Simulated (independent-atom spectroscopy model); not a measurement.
Electron backscattering and penetration of LaPdPb

Material: LaPdPb, density 9.997 g/cm³ (from a DFT-relaxed cell). Monte Carlo simulation with 6000 electron tracks, free-atom Dirac elastic cross sections and the Joy-Luo stopping power; no straggling, secondaries or channelling.

Beam tilt 45° from the normal.

```tsv
beam (keV)	backscatter coefficient	mean exit energy / beam energy	depth holding 99 % of tracks (nm)	median deposition depth (nm)	radius holding 90 % of exits (nm)
10	0.53	0.78	330	84	180
15	0.52	0.79	600	160	320
25	0.54	0.81	1400	370	720
```

Run: 1.4 s of CPU time on 1 thread of Intel(R) Xeon(R) Processor @ 2.60GHz (shared host), peak memory 0.87 GiB.
